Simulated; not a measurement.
# Relaxing SnMo

Method: DFT PBE, scalar-relativistic, plane waves, PAW. Run with 420 eV cutoff, 14×14×10 k-mesh, Gaussian smearing of 0.10 eV, no spin polarisation.

What was changed in TiMo: Ti → Sn on all its sites, cell and atoms relaxed.

Command:

```bash
dft run input.yaml --threads 1 --pin off --max-ram 1331MiB --backend cpu --events-out ev --progress --plain --runs-dir out
```

Input:

```yaml
crystal:
  lattice:
    - [1.7329876755, -2.4890238444, 0.0]
    - [1.7329876755, 2.4890238444, 0.0]
    - [0.0, 0.0, 4.3891494193]
  atoms:
    - { symbol: Sn, position: [0.5, 0.5, 0.5] }
    - { symbol: Mo, position: [0.0, 0.0, 0.0] }
basis:
  ecutwfc: 420
kpoints:
  mp_grid: { grid: [14, 14, 10] }
hamiltonian:
  xc: pbe
scf:
  occupations: { method: gaussian, width: 0.1 }
output:
  forces: true
  stress: true
  eigenvalues: true
relax:
  adjacent_minimum: "off"
  f_tol: 0.01
  max_steps: 60
  cell: { stress_tol: 0.1 }
```

F is the free energy. Steps run on the plane waves of an earlier cell, but the last one, and at times one on the way, on a freshly chosen basis, so a repeated geometry can differ a little in energy.

Steps:

| step | F − F(1) (eV) | largest force component (eV/Å) | V (Å³/atom) | P (GPa) |
| --- | --- | --- | --- | --- |
| 1 | 0.0000 | 0.000 | 18.932 | 0.23 |
| 2 | -0.0010 | 0.000 | 19.000 | -0.36 |
| 3 | -0.0013 | 0.000 | 18.949 | 0.10 |
| 4 | -0.0013 | 0.000 | 18.986 | -0.12 |
| 5 | -0.0013 | 0.000 | 18.968 | 0.00 |
| 6 | -0.0013 | 0.000 | 18.968 | 0.00 |

Relaxed structure:

```
CELL_PARAMETERS angstrom
1.71494 -2.50134 0.00000
1.71494 2.50134 0.00000
0.00000 0.00000 4.42189
ATOMIC_POSITIONS crystal
Sn 0.50000 0.50000 0.50000
Mo 0.00000 0.00000 0.00000
```

It takes space group Cmmm (No. 65, orthorhombic). The conventional cell has a = 3.430 Å, b = 5.003 Å, c = 4.422 Å, α = 90.00°, β = 90.00°, γ = 90.00°. Around Sn (site symmetry mmm) lie 4 Mo at 2.80 Å and 4 Sn at 3.03 Å. Mo (site symmetry mmm) is surrounded by 4 Sn at 2.80 Å and 4 Mo at 3.03 Å.

The run converged. The run took of the order of 60 core-seconds.